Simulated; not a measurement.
Each is relaxed and computed with PBEsol (plane waves, PAW). Which is the only one with a gap?
A. V3Si, Fm-3m (Si on 4a, V on 4b, V on 8c)
B. VBiO4, I4_1/a (V on 4a, Bi on 4b, O on 16f)
C. V5Si3, I4/mcm (V on 16k, V on 4b, Si on 8h, Si on 4a)
D. Ga2BiAs, R3m (Ga on 3a, Ga on 3a, Bi on 3a, As on 3a)

B, VBiO4, I4_1/a (V on 4a, Bi on 4b, O on 16f). VBiO4: gap 2.09 eV (indirect); V3Si: metal; V5Si3: metal; Ga2BiAs: metal. Spin orders computed, not proven ground states: V3Si, Fm-3m (Si on 4a, V on 4b, V on 8c) weakly ferrimagnetic (a small moment on V 4b opposes those on V 8c). Constructed cells (a structure type filled with these elements, in neither database checked): V3Si, Fm-3m (Si on 4a, V on 4b, V on 8c). VBiO4 in I4_1/a is the high-temperature tetragonal scheelite form; the ambient scheelite form is monoclinic. Standing as an ambient phase not checked: V5Si3, I4/mcm (V on 16k, V on 4b, Si on 8h, Si on 4a); Ga2BiAs, R3m (Ga on 3a, Ga on 3a, Bi on 3a, As on 3a). All cells were relaxed under the symmetry of their starts (and spin orders); stability against distortions was not tested throughout. Rows with no word on spin ran without spin polarisation. Spin–orbit coupling is left out wherever it is not named.

Potentials: the later of the program's two PAW sets.
